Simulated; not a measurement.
Input file for the program:

Input:
```yaml
crystal:
  lattice:
    - [0.0, 3.741374307, 3.741374307]
    - [3.741374307, 0.0, 3.741374307]
    - [3.741374307, 3.741374307, 0.0]
  atoms:
    - { symbol: Al, position: [0.75, 0.75, 0.75] }
    - { symbol: Al, position: [0.5, 0.5, 0.5] }
    - { symbol: Al, position: [0.125, 0.625, 0.125] }
    - { symbol: Al, position: [0.125, 0.125, 0.125] }
    - { symbol: Al, position: [0.625, 0.125, 0.125] }
    - { symbol: Al, position: [0.125, 0.125, 0.625] }
kpoints:
  mp_grid: { grid: [10, 10, 10] }
  band_path:
    path:
      - [[0.0, 0.0, 0.0], [0.5, 0.0, 0.5], [0.625, 0.25, 0.625]]  # Γ-X-U
      - [[0.375, 0.375, 0.75], [0.0, 0.0, 0.0], [0.5, 0.5, 0.5], [0.5, 0.25, 0.75], [0.5, 0.0, 0.5]]  # K-Γ-L-W-X
    npoints: 18
basis: { xc_grid: 2 }
hamiltonian:
  xc: pbe
  pseudopotentials: { paw: { folder: ./paw }, kind: paw }
scf:
  n_extra_bands: 12
  convergence: { dr2_threshold: 0.0000000001 }
  occupations: { method: gaussian, width: 0.1 }
checkpoint: { write: metal.run }
output:
  forces: true
  stress: true
  eigenvalues: true
  cutoff_correction: 700 eV
  dos:
    e_range: [-15.0, 12.0]
    de: 0.05
    nscf_kmesh: { grid: [14, 14, 14] }
    projected: { site_lists: { cell: [Al] } }
```

Output (shortened):

```
Pseudopotential: Al, paw, valence charge 3
Functional definition: PBE
Crystal: 6 atoms, lattice volume = 104.743 Å³
Basis set: ecut = 420 eV, 2085 PW (Γ), exchange–correlation on 72×72×72 points (8 copies of the dense FFT grid, shifted against one another)
Bands: 21, of which v1, the nominal top of the filled ones, is band 9 counted from 1 (8 counted from 0)
Symmetry: 48 space group operations
Space group: Fd-3m (ITA 227), of the structure as read, at distance tolerance 4.7e-5 Å
k-points: 47 of 1000
SCF iter   1: F=—  HF=-3224.527016 eV  |F-HF|=—  |Δ(HF+E_count)|=         —  Δρ=2.64e-2  dr2=1.34e0  ethr=3.10e-3  ⟨swp⟩=8.9  Hψ=6789  notcnv=0  defer=37
preconditioner: auto → Kerker (q_TF=auto, 2.034 Å⁻¹)
SCF iter   2: F=—  HF=-3224.250589 eV  |F-HF|=—  |Δ(HF+E_count)|=   2.76e-1  Δρ=1.62e-2  dr2=4.46e-1  ethr=3.10e-3  ⟨swp⟩=2.0  Hψ=1577  notcnv=0  defer=183
SCF iter   3: F=—  HF=-3224.078087 eV  |F-HF|=—  |Δ(HF+E_count)|=   1.73e-1  Δρ=1.93e-3  dr2=4.68e-3  ethr=2.48e-3  ⟨swp⟩=2.9  Hψ=1420  notcnv=0  defer=212
SCF iter   4: F=—  HF=-3224.075676 eV  |F-HF|=—  |Δ(HF+E_count)|=   2.41e-3  Δρ=2.74e-4  dr2=1.18e-4  ethr=2.60e-5  ⟨swp⟩=1.4  Hψ=1040  notcnv=0  defer=222
SCF iter   5: F=—  HF=-3224.075614 eV  |F-HF|=—  |Δ(HF+E_count)|=   6.21e-5  Δρ=1.92e-5  dr2=9.81e-7  ethr=6.56e-7  ⟨swp⟩=2.1  Hψ=1145  notcnv=0  defer=222
SCF iter   6: F=—  HF=-3224.075599 eV  |F-HF|=—  |Δ(HF+E_count)|=   1.52e-5  Δρ=2.69e-6  dr2=4.99e-9  ethr=5.45e-9  ⟨swp⟩=2.5  Hψ=1331  notcnv=0  defer=222
SCF iter   7: F=—  HF=-3224.075599 eV  |F-HF|=—  |Δ(HF+E_count)|=  1.18e-11  Δρ=3.67e-7  dr2=1.06e-10  ethr=2.77e-11  ⟨swp⟩=2.3  Hψ=1168  notcnv=0  defer=222
SCF iter   8: F=-3224.075599 eV  HF=-3224.075599 eV  |F-HF|=0.00e0  |Δ(HF+E_count)|=  1.14e-11  Δρ=4.46e-8  dr2=2.28e-12  ethr=1.00e-12  ⟨swp⟩=8.9  Hψ=4592  notcnv=0
SCF 1 converged in 8 iterations: F = -3224.075599 eV  dr2 = 2.28e-12
NSCF: frozen V_eff on 110 k-points
NSCF: frozen V_eff on 104 k-points
SCF converged after 8 iterations
Free energy (F): -3224.075599 eV
Harris-Foulkes:  -3224.075599 eV  (|F-HF|=0.00e0)
Internal energy: -3224.065904 eV  (E = F + TS)
E sigma→0 (E₀):  -3224.070752 eV
Entropy (-TS):   -0.009695 eV (-1.616 meV/atom)
Estimated correction to a cutoff of 700 eV: -0.001671 eV
Fermi energy:    7.330526 eV
--- Per-component energies (eV) ---
  E_band       = 54.602718
  E_kinetic    = 131.898044
  E_local      = 49.048725  (includes V_loc(G=0)·N_el)
  E_nonlocal   = 60.667578
  E_hartree    = 3.384165
  E_xc         = -224.512838
  E_vxc        = -172.817499  (∫ρ·V_xc dr)
  E_paw        = -2816.370001  (= ΣΔE_a)
  E_vpaw       = -20.962449  (= ΣTr[D̂ρ^β])
  E_aug_tail   = -0.000011  (compensation charges beyond the density's cutoff)
  E_ewald      = -428.181566
  E_smearing   = -0.009695  (= −TS)
  E_closure    = 0.000000  (closes the sum)
  Σ components = -3224.075599   (vs F -3224.075599, Δ=0.00e0)
  [band-id]    e_kinetic+e_local+e_nonlocal+2·e_hartree+e_vxc+e_vpaw+e_augmentation_tail = 54.602719   (vs E_band 54.602718, Δ=5.85e-7)
--- Forces (eV/Å), atoms counted from 1 ---
  atom   1  Al     0.00000000     0.00000000     0.00000000
  atom   2  Al     0.00000000     0.00000000     0.00000000
  atom   3  Al     0.00000000     0.00000000     0.00000000
  atom   4  Al     0.00000000     0.00000000     0.00000000
  atom   5  Al     0.00000000     0.00000000     0.00000000
  atom   6  Al     0.00000000     0.00000000     0.00000000
  max |Σ_I F_I| component: 6.94e-18 eV/Å
--- Stress (GPa, compression-positive) ---
       -0.000554       0.000000       0.000000
        0.000000      -0.000554       0.000000
        0.000000       0.000000      -0.000554
  P = ⅓ Tr σ = -0.0006 GPa (-0.006 kbar)
--- Band table (eV; the first three rows and the last of 47) ---
  k-point 0: bands = ["-3.5031", "2.7987", "4.1012", "4.1991", "4.1991", "4.1991", "4.7804", "4.7804", "4.7804", "6.9018", "6.9018", "6.9240", "7.1217", "7.1217", "7.1217", "15.3144", "15.3144", "15.3144", "15.9304", "15.9304", "16.4910"]
  k-point 1: bands = ["-3.4258", "2.4420", "3.1948", "3.9866", "3.9866", "4.5677", "5.1252", "5.1252", "5.8293", "6.1090", "6.1090", "6.2549", "8.0581", "8.0721", "8.0721", "14.2292", "14.5670", "14.5670", "15.8844", "15.8844", "16.9836"]
  k-point 2: bands = ["-3.1951", "1.4116", "2.7820", "3.7446", "3.7446", "4.8354", "5.2537", "5.2537", "5.7888", "5.8984", "5.8984", "7.5290", "9.2560", "9.2595", "9.2595", "12.7050", "13.1239", "13.1239", "16.0299", "16.0299", "17.2004"]
  k-point 46: bands = ["-0.7661", "-0.7661", "0.3999", "0.3999", "4.1549", "4.1549", "5.7253", "5.7253", "9.2300", "9.2300", "9.7763", "9.7763", "10.2394", "10.2394", "10.6560", "10.6560", "13.3181", "13.3181", "13.9495", "13.9495", "14.4675"]
```

Cost: very roughly 29 core-seconds on shared cores.

The start of the workflow was typed in or built on a structure type; neither database checked (COD, Materials Project) lists it. It is not the phase usual at ambient conditions (space group No. 225). The PBE relaxation kept the symmetry of its start; its stability against distortions is not shown here.

Potentials: the earlier of the program's two PAW sets.

The program is a plane-wave DFT code.
